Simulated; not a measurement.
A starting guess for CoSi$_{2}$:

```xyz
6
Lattice="1.7401 -6.8670 0.0000 1.7401 6.8670 0.0000 0.0000 0.0000 3.4242" Properties=species:S:1:pos:R:3 pbc="T T T"
Si     1.7401    -6.0292     2.5681
Si     1.7401     6.0292     0.8560
Si     1.7401     3.4335     2.5681
Si     1.7401    -3.4335     0.8560
Co     1.7401    -1.4283     2.5681
Co     1.7401     1.4283     0.8560
```
Starting moments (μB, in the order of the atoms Si Si Si Si Co Co): 0.0 0.0 0.0 0.0 3.0 3.0.

Task: What pressure and largest force component does the unnamed program at the PBE level (PAW) find here?

Result: -8.3 GPa and 0.75 eV/Å.

Task: Cell and atoms are relaxed under the start's symmetry. What changes?

Result: The volume shrinks by 11.8 % and the energy changes by -240 meV/atom; space group Cmcm. Structure at the end of this first relaxation, on a coarse k-mesh:
```xyz
6
Lattice="1.6387 -5.5319 0.0000 1.6387 5.5319 0.0000 0.0000 0.0000 3.9817" Properties=species:S:1:pos:R:3 pbc="T T T"
Si     1.6387    -4.8052     2.9862
Si     1.6387     4.8052     0.9954
Si     1.6387     2.6145     2.9862
Si     1.6387    -2.6145     0.9954
Co     1.6387    -1.1360     2.9862
Co     1.6387     1.1360     0.9954
```

The cell is a constructed one: a structure type filled with these elements; neither database checked (COD, Materials Project) lists it. It is not the phase usual at ambient conditions (space group No. 225). The cell was relaxed with PBE under the symmetry of its start; its stability against distortions is not shown here. The workflow began spin-polarised and lost its moments.

Potentials: the later of the program's two PAW sets.
